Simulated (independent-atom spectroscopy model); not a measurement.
# X-ray reflectivity of SiC / Cu / InP

Model calculation of the specular X-ray reflectivity by Parratt recursion with Névot-Croce roughness and Henke factors; no beam divergence or background; θ is the grazing angle of incidence, not 2θ. Photon energy 6930.3 eV; layers from the top.

| layer | density (g/cm³) | thickness (nm) | roughness of its top (nm) |
| --- | --- | --- | --- |
| SiC | 2.81 | 6.88 | 0.2 |
| Cu | 7.64 | 2.93 | 0.43 |
| InP | 4.81 | substrate | 0.54 |

(θ (°), log₁₀ R): (0.100, -0.01), (0.150, -0.01), (0.200, -0.02), (0.250, -0.03), (0.300, -0.05), (0.350, -0.21), (0.400, -0.70), (0.450, -1.22), (0.500, -1.75), (0.550, -2.03), (0.600, -1.96), (0.650, -1.86), (0.700, -1.82), (0.750, -1.84), (0.800, -1.92), (0.850, -2.04), (0.900, -2.22), (0.950, -2.44), (1.000, -2.74), (1.050, -3.11), (1.100, -3.53), (1.150, -3.71), (1.200, -3.55), (1.250, -3.38), (1.300, -3.30), (1.350, -3.30), (1.400, -3.34), (1.450, -3.44), (1.500, -3.58), (1.550, -3.76), (1.600, -3.96), (1.650, -4.16), (1.700, -4.35), (1.750, -4.53), (1.800, -4.71), (1.850, -4.94), (1.900, -5.26), (1.950, -5.51), (2.000, -5.28), (2.050, -4.92), (2.100, -4.66), (2.150, -4.50), (2.200, -4.40), (2.250, -4.37), (2.300, -4.38), (2.350, -4.45), (2.400, -4.58), (2.450, -4.77), (2.500, -5.06), (2.550, -5.52)

The reflectivity stays below one half from 0.4° on. Away from its ends the grid shows 3 minima deeper than 0.02 in log₁₀ R, and log₁₀ R is -5.5 at 2.55°.
